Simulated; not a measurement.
hypothetical Pt (diamond)

```cif
data_Pt2
_chemical_formula_sum 'Pt2'
_space_group_name_H-M_alt 'P 1'
_space_group_IT_number 1
_cell_length_a 4.08396
_cell_length_b 4.08396
_cell_length_c 4.08396
_cell_angle_alpha 60.000
_cell_angle_beta 60.000
_cell_angle_gamma 60.000
loop_
_space_group_symop_operation_xyz
  'x, y, z'
loop_
_atom_site_label
_atom_site_type_symbol
_atom_site_fract_x
_atom_site_fract_y
_atom_site_fract_z
_atom_site_occupancy
Pt1 Pt 0.25000 0.25000 0.25000 1
Pt2 Pt 0.00000 0.00000 0.00000 1
```

The volume is varied about the relaxed value V₀ at fixed cell shape. Symmetry pins the atoms to their sites.

Computed with PBE (plane waves to 420 eV, PAW, scalar-relativistic). k mesh 14×14×14 (Γ-centred), Fermi-Dirac smearing 0.05 eV. The energy includes the smearing's −TS. Pt is run without spin polarisation. Pt was placed on the diamond prototype; in this space group it isn't among the measured cells at hand, so it is a hypothetical phase, unless it forms under other conditions; the measured ambient cells at hand have space group No. 225. Pt was relaxed with its symmetry unable to fall. Spin-orbit coupling is left out, though Pt is heavy. The zero of ΔE is the relaxed starting cell. The last digit holds for this mesh only.

| V (Å³/atom) | ΔE (meV/atom) |
|---|---|
| 21.674 | 108.1 |
| 22.276 | 57.4 |
| 22.878 | 24.1 |
| 23.480 | 5.7 |
| 24.082 | 0.0 |
| 24.685 | 5.1 |
| 25.287 | 19.4 |
| 25.889 | 41.5 |
| 26.491 | 70.2 |

Question: What is the fitted pressure derivative B₀′?

Answer: 5.4.

Question: What bulk modulus B₀ follows from a third-order Birch-Murnaghan fit?

Answer: 115 GPa. Check by three points about V = 24.082 Å³/atom, step 1.204: d²E/dV² ≈ (24 − 2·0 + 19) meV / 1.204² = 0.0297 eV/Å⁶, and V·d²E/dV² × 160.2 = 114 GPa.

(A scan under strain: stresses follow from slopes of the energy per volume, elastic moduli from its curvatures.)
